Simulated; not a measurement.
## HfSiSe: vacancy hop by nudged elastic band

The command:

```bash
dft run input.yaml --threads 4 --pin off --max-ram 8192MiB --backend cpu --events-out ev --progress --plain --runs-dir out
```

input.yaml:

```yaml
crystal:
  lattice:
    - [7.188666, 0.0, 0.0]
    - [0.0, 7.188666, 0.0]
    - [0.0, 0.0, 8.238251]
  atoms:
    - { symbol: Hf, position: [0.00303831, 0.24980037, 0.26264365] }
    - { symbol: Hf, position: [0.2522126, 0.00035465, 0.74442372] }
    - { symbol: Si, position: [-0.0008631, -0.00141978, 0.00188353] }
    - { symbol: Si, position: [0.24954623, 0.25140922, -0.00102012] }
    - { symbol: Se, position: [-0.00054119, 0.2559918, 0.61493723] }
    - { symbol: Se, position: [0.24809252, 0.00234716, 0.38615159] }
    - { symbol: Hf, position: [0.0046497, 0.75124372, 0.25861595] }
    - { symbol: Hf, position: [0.25345335, 0.50056251, 0.74042918] }
    - { symbol: Si, position: [0.0003903, 0.49586167, -0.00281555] }
    - { symbol: Si, position: [0.25144673, 0.75247535, -0.00207226] }
    - { symbol: Se, position: [0.24666447, 0.49861651, 0.38396827] }
    - { symbol: Hf, position: [0.49579776, 0.2444447, 0.25958042] }
    - { symbol: Hf, position: [0.74663638, 0.00502587, 0.74081425] }
    - { symbol: Si, position: [0.50490407, 0.00180188, -0.00304288] }
    - { symbol: Si, position: [0.749348, 0.25114113, -0.00332072] }
    - { symbol: Se, position: [0.4941495, 0.25417786, 0.61476186] }
    - { symbol: Se, position: [0.75235508, -0.00221593, 0.38675427] }
    - { symbol: Hf, position: [0.49360195, 0.74850104, 0.26177847] }
    - { symbol: Hf, position: [0.75024864, 0.49573242, 0.74014542] }
    - { symbol: Si, position: [0.49959263, 0.50243244, 0.00539689] }
    - { symbol: Si, position: [0.74924269, 0.75095137, 0.00128213] }
    - { symbol: Se, position: [0.50298846, 0.74757487, 0.61916037] }
    - { symbol: Se, position: [0.74659147, 0.50036797, 0.38415852] }
kpoints:
  mp_grid: { grid: [2, 2, 2] }
magnetization:
  spin_polarized: false
scf:
  occupations: { method: fermi_dirac, width: 0.1 }
hamiltonian:
  pseudopotentials: { kind: paw }
  xc: pbe
basis:
  ecutwfc: 420
neb:
  images: 3
  relax_end_points: true
  climbing: true
  f_tol: 0.05
  max_iterations: 40
  order_check: false
  final_atoms:
    - { symbol: Hf, position: [0.00303831, 0.24980037, 0.26264365] }
    - { symbol: Hf, position: [0.2522126, 0.00035465, 0.74442372] }
    - { symbol: Si, position: [-0.0008631, -0.00141978, 0.00188353] }
    - { symbol: Si, position: [0.24954623, 0.25140922, -0.00102012] }
    - { symbol: Se, position: [0.00108918, 0.75228791, 0.6111481] }
    - { symbol: Se, position: [0.24809252, 0.00234716, 0.38615159] }
    - { symbol: Hf, position: [0.0046497, 0.75124372, 0.25861595] }
    - { symbol: Hf, position: [0.25345335, 0.50056251, 0.74042918] }
    - { symbol: Si, position: [0.0003903, 0.49586167, -0.00281555] }
    - { symbol: Si, position: [0.25144673, 0.75247535, -0.00207226] }
    - { symbol: Se, position: [0.24666447, 0.49861651, 0.38396827] }
    - { symbol: Hf, position: [0.49579776, 0.2444447, 0.25958042] }
    - { symbol: Hf, position: [0.74663638, 0.00502587, 0.74081425] }
    - { symbol: Si, position: [0.50490407, 0.00180188, -0.00304288] }
    - { symbol: Si, position: [0.749348, 0.25114113, -0.00332072] }
    - { symbol: Se, position: [0.4941495, 0.25417786, 0.61476186] }
    - { symbol: Se, position: [0.75235508, -0.00221593, 0.38675427] }
    - { symbol: Hf, position: [0.49360195, 0.74850104, 0.26177847] }
    - { symbol: Hf, position: [0.75024864, 0.49573242, 0.74014542] }
    - { symbol: Si, position: [0.49959263, 0.50243244, 0.00539689] }
    - { symbol: Si, position: [0.74924269, 0.75095137, 0.00128213] }
    - { symbol: Se, position: [0.50298846, 0.74757487, 0.61916037] }
    - { symbol: Se, position: [0.74659147, 0.50036797, 0.38415852] }
```

Origin of the cell: a database entry, scaled a little.

The cell is 2×2×1 cells of HfSiSe with one Se taken out; atom 5 (Se) hops into the empty site, 3.57 Å away before the end points are relaxed. All atoms were shaken by about 0.02 Å first.

Output (shortened):

```
SCF iter   1: F=—  HF=-169161.072238 eV  Δρ=4.39e-3  dr2=1.42e-1  defer=16
SCF iter   2: F=—  HF=-169161.071421 eV  Δρ=2.79e-3  dr2=6.96e-2  defer=26
SCF iter   3: F=—  HF=-169161.067119 eV  Δρ=7.43e-4  dr2=1.00e-2  defer=26
[… 5 lines left out …]
SCF iter   9: F=—  HF=-169161.062940 eV  Δρ=1.69e-5  dr2=2.53e-6  defer=26
SCF iter  10: F=—  HF=-169161.062939 eV  Δρ=7.16e-6  dr2=6.23e-7  defer=26
SCF iter  11: F=-169161.062939 eV  HF=-169161.062939 eV  Δρ=2.81e-6  dr2=7.18e-8
NEB iter   1: max|band force component| = 1.054e1 eV/Å  barrier→ = 8.7778 eV  barrier← = 8.7778 eV  Δτ_max = 0.2000 Å  (59 SCF iters)
NEB iter   2: max|band force component| = 1.883e0 eV/Å  barrier→ = 5.0185 eV  barrier← = 5.0186 eV  Δτ_max = 0.0886 Å  (30 SCF iters)
NEB iter   3: max|band force component| = 8.662e-1 eV/Å  barrier→ = 4.3851 eV  barrier← = 4.3851 eV  Δτ_max = 0.0992 Å  (27 SCF iters)
NEB iter   4: max|band force component| = 5.168e-1 eV/Å  barrier→ = 4.2623 eV  barrier← = 4.2623 eV  Δτ_max = 0.0743 Å  (25 SCF iters)
NEB iter   5: max|band force component| = 1.982e-1 eV/Å  barrier→ = 4.2175 eV  barrier← = 4.2175 eV  CI = image 2  Δτ_max = 0.0629 Å  (24 SCF iters)
NEB iter   6: max|band force component| = 6.836e-2 eV/Å  barrier→ = 4.2081 eV  barrier← = 4.2081 eV  CI = image 2  Δτ_max = 0.0159 Å  (22 SCF iters)
NEB iter   7: max|band force component| = 2.204e-2 eV/Å  barrier→ = 4.2050 eV  barrier← = 4.2050 eV  CI = image 2  Δτ_max = 0.0000 Å  (19 SCF iters)
--- NEB band (5 images, 7 band iterations, 206 SCF iterations, 70 more in tests of the images' electronic states and relaxations of end points) ---
  forward barrier  = 4.204995 eV
  backward barrier = 4.205015 eV
  lagrangian_above_aufbau_ev (what the smearing adds, to first order; not taken off the barriers): saddle image -0.123076 eV, end points -0.091992 and -0.092267 eV
  climbing image's point = of an order that was not read
  energies are F+E_penalty+E_count in eV, relative to image 0
  image     s (Å)  Δ vs image 0  max|band force component| (eV/Å)
      0    0.0000      0.000000                                 —
      1    0.9924      2.029640                          7.808e-3
  *   2    1.9849      4.204995                          2.204e-2
      3    2.9772      2.030388                          7.862e-3
      4    3.9693     -0.000020                                 —
```

The converged band:

```csv
image,path over all atoms (Å),ΔF (eV),Se x,y,z (Å)
0,0.00,0.000,0.00,1.80,5.12
1,0.99,2.030,0.00,2.64,4.93
2,1.98,4.205,0.00,3.60,4.82
3,2.98,2.030,0.00,4.55,4.93
4,3.97,0.000,0.00,5.39,5.12
```

Highest image (2), forces in eV/Å:

```xyz
23
Lattice="7.189 0.000 0.000 0.000 7.189 0.000 0.000 0.000 8.238" Properties=species:S:1:pos:R:3:forces:R:3 pbc="T T T" image=2
Hf   -0.002    1.808    2.067    0.000   -0.016   -0.011
Hf    1.882    0.002    6.172    0.013    0.000   -0.002
Si   -0.002    0.002   -0.082    0.000    0.000    0.001
Si    1.794    1.750    0.029    0.004    0.010    0.007
Se   -0.002    3.596    4.819    0.000    0.000    0.010
Se    1.659    0.002    3.298   -0.001    0.000   -0.004
Hf   -0.002    5.384    2.067    0.000    0.016   -0.011
Hf    1.955    3.596    6.357   -0.020    0.000   -0.008
Si   -0.002    3.596    0.011    0.000    0.000    0.010
Si    1.794    5.442    0.029    0.004   -0.010    0.007
Se    1.905    3.596    2.777    0.022    0.000    0.011
Hf    3.593    1.683    2.131    0.000    0.008   -0.011
Hf    5.303    0.002    6.172   -0.013    0.000   -0.002
Si    3.593    0.002    0.034    0.000    0.000   -0.018
Si    5.392    1.750    0.029   -0.004    0.010    0.007
Se    3.593    1.837    5.118    0.000   -0.017    0.011
Se    5.526    0.002    3.298    0.001    0.000   -0.004
Hf    3.593    5.509    2.131    0.000   -0.008   -0.011
Hf    5.230    3.596    6.357    0.020    0.000   -0.008
Si    3.593    3.596    0.164    0.000    0.000   -0.005
Si    5.392    5.442    0.029   -0.004   -0.010    0.007
Se    3.593    5.355    5.118    0.000    0.017    0.011
Se    5.280    3.596    2.777   -0.022    0.000    0.011
```

Barrier of this path: 4.20 eV forwards, 4.21 eV backwards, after 7 band iterations.

Caveats: no moments, though an odd count or open d shells may carry them; no spin-orbit coupling, though heavy elements are present; the k mesh is coarse if the cell is a metal; a small cell with a neutral vacancy and no spin, whose shape can make like sites unlike; the cell is held at a rescaled volume, and strain moves barriers; the hop was drawn among near neighbours and need not be the easiest path; few images and a loose tolerance, and neither the top nor the ends were tested for their order.

Time: 8 min on 4 threads of Arm Neoverse V2, with other jobs on the host, peak memory 3.3 GiB, from the program's own first density.
